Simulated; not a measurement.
Values for one crystal, relaxed and computed with plane-wave PAW PBEsol; other levels are named.

| Property | Value |
|---|---|
| Volume per atom | 21.29 Å³ |
| Band gap | 0.27 eV (indirect) |
| Debye temperature from the elastic constants | 449 K |
| Hill bulk and shear moduli | 81.3 and 56.2 GPa |
| Hole effective mass | 0.058, 0.23, 2.0 mₑ (principal values) |
| Zone-centre stability | no imaginary mode at Γ |
| Hole effective mass with spin–orbit coupling | 0.071, 0.22, 0.25 mₑ (principal values) |

Problem. Which of these materials gives this?
(A) SiO2, P3_221 (Si on 3a, O on 6c)
(B) Si2N2O, Cmc2_1 (Si on 8b, N on 8b, O on 4a)
(C) SiRu, P2_13 (Si on 4a, Ru on 4a)
(D) SiGe, Pmma (Si on 2e, Ge on 2f)

Solution. D, SiGe, Pmma (Si on 2e, Ge on 2f)

The start of the workflow was typed in or built on a structure type; neither database checked (COD, Materials Project) lists it. Whether it is the stable phase at ambient conditions was not checked. The PBEsol relaxation kept the symmetry of its start. Spin–orbit coupling is left out wherever it is not named.

Potentials: the earlier of the program's two PAW sets. The files were generated under PBE; for other functionals the program regenerates the frozen cores, and for LDA and PBEsol the local potential too.
